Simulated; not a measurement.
FeBiO3:
```xyz
5
Lattice="3.8652 0.0000 0.0000 0.0000 3.8652 0.0000 0.0000 0.0000 3.8652" Properties=species:S:1:pos:R:3 pbc="T T T"
Fe     1.9326     1.9326     1.9326
O      1.9326     1.9326     0.0000
O      0.0000     1.9326     1.9326
O      1.9326     0.0000     1.9326
Bi     0.0000     0.0000     0.0000
```
Starting moments (μB, in the order of the atoms Fe O O O Bi): 2.8 0.1 0.1 0.1 0.0.

Relaxed with PBE.

Question: Map the spin density (μB/Å³) on the plane through (0.500, 0.500, 0.500) spanned by u = [1, 0, 0] and v = [0, 1, 1] in lattice vectors, from DFT-PBE with PAW potentials.

Answer: x is the fraction of u, y of v (the angle between them is 90°; rows are the nearest grid lines); atoms in the plane: Fe at (0.00, 0.00), O at (0.50, 0.00), Bi at (0.50, 0.50).
```
|@#-              -#@|
|#+:              :+#|
|-:.              .:-|
|                    |
|                    |
|                    |
|                    |
|                    |
|                    |
|                    |
|                    |
|                    |
|                    |
|                    |
|                    |
|                    |
|                    |
|                    |
|                    |
|                    |
|                    |
|-:.              .:-|
|#+:              :+#|
|@#-              -#@|
```
Scale: ten equal steps from -0.031 (start of ' ') to 7.63 (end of '@'), in the order ' .:-=+*#%@'; x runs from 0.000 to 1.00, y from 0.000 (bottom) to 1.00 (top).

The density is the valence pseudo-density with augmentation charge, so density and ELF within about 1 Å of a nucleus are not all-electron values.

Space group Pm-3m (cubic perovskite). The workflow started from an entry of the Crystallography Open Database (COD); the relaxed space group is not among those it files for this formula. It is not the phase usual at ambient conditions (space group No. 161). The PBE relaxation kept the symmetry of its start; whether a distortion lowers the energy is not shown. Spin order of the final state: ferromagnetic, chosen from 4 collinear starts compared on coarse meshes (ties went to the first, and starts can fall back to one state), not a proven ground state. No Hubbard U is applied. Spin–orbit coupling is left out wherever it is not named.

Potentials: the later of the program's two PAW sets.
